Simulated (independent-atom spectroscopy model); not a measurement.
Simulated for a thin foil from relativistic binary-encounter-Bethe cross sections with tabulated yields, Coster-Kronig feeding and branching; no absorption or detector response. Only a fixed set of main lines is modelled (Kα, Kβ; from Sc Lℓ, Lη, Lα, Lβ1-4,6,15, Lγ1-3; from Gd Mα and Mβ, which are rough), and Siegbahn partners within 80 eV are merged at their weighted mean. Lines under 0.5 % are left out. Conditions: 200 keV beam, spectrum up to 40 keV.

**Question.** Every element of the compound shows at least one peak. Which elements are present, and in what ratio?

```tsv
energy (keV)	relative intensity
2.253	3.8
2.382	1.1
2.558	100.0
2.683	36.2
2.755	8.3
2.763	0.68
2.836	5.5
2.965	2.0
2.996	84.8
3.147	49.6
3.181	1.4
11.118	2.5
12.809	4.2
12.968	36.7
14.970	0.62
15.619	8.4
15.641	1.8
16.202	13.1
16.426	1.6
18.980	2.9
19.150	13.5
19.279	25.6
21.649	6.8
22.074	1.1
```

In this model the signal per atom, relative to the largest, is 0.590 for the peak at 2.558, 1.00 for the peak at 2.996.

**Answer.** ThRu₂. Assignments: 2.253 Ru Lℓ, 2.382 Ru Lη, 2.558 Ru Lα1,2, 2.683 Ru Lβ1, 2.755 Ru Lβ3,4, 2.763 Ru Lβ6, 2.836 Ru Lβ2,15, 2.965 Ru Lγ1, 2.996 Th Mα1,2, 3.147 Th Mβ, 3.181 Ru Lγ2,3, 11.118 Th Lℓ, 12.809 Th Lα2, 12.968 Th Lα1, 14.970 Th Lβ6, 15.619 Th Lβ2,15, 15.641 Th Lβ4, 16.202 Th Lβ1, 16.426 Th Lβ3, 18.980 Th Lγ1, 19.150 Ru Kα2, 19.279 Ru Kα1, 21.649 Ru Kβ1,3, 22.074 Ru Kβ2. Intensity over signal per atom gives Ru 100.0/0.590 ≈ 170, Th 84.8/1.00 ≈ 85, in the ratio 2 : 1.
